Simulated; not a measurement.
MoPd (rock salt), relaxed and computed with several functionals (plane waves, PAW).

```
functional  a (Å)  ΔH_f (eV/atom)  B₀ by P(V) fit (GPa)
----------  -----  --------------  --------------------
PBEsol      5.145            1.14                   192
PBE         5.214            1.10                   170
r²SCAN      5.184            1.17                   184
```

Typed or built starts, not in the databases checked: MoPd, rock salt. Unstable at this level: MoPd, rock salt with PBEsol; MoPd, rock salt with r²SCAN. The positive ΔH_f makes this hypothetical crystal unstable against the elements with all three functionals, PBE included. All cells were relaxed under the symmetry of their starts (and spin orders); stability against distortions was not tested throughout. Named crystals with no word on spin ran without spin polarisation. Scalar-relativistic: spin–orbit coupling is off unless named, which matters more the heavier the elements.

Potentials: the earlier of the program's two PAW sets. The files were generated under PBE; for other functionals the program regenerates the frozen cores, and for LDA and PBEsol the local potential too.

The program is a plane-wave DFT code.

Formation energies count from the lowest solids of the elements computed at the same level, not from gases.
